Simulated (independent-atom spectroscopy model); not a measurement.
Simulated ion backscattering from a thin film (Rutherford cross sections with L'Ecuyer screening, mean atomic weights, no energy loss or resonances); ideal resolution, and atoms about as light as the ion give no peak. Conditions: 2 MeV ⁴He ions, scattering angle 170°.

Question: Which composition gives this spectrum?

```
energy (keV)  relative intensity
        1527                56.9
        1799               100.0
```

In this model the signal per atom, relative to the largest, is 0.190 for the peak at 1527, 1.00 for the peak at 1799.

A. Sm₃Co
B. SmCo₃
C. Sm₅Co₁₉
D. Sm₂Co₁₇

Answer: B. Assignments: 1527 Co, 1799 Sm. Intensity over signal per atom gives Co 56.9/0.190 ≈ 300, Sm 100.0/1.00 ≈ 100, in the ratio 3 : 1.
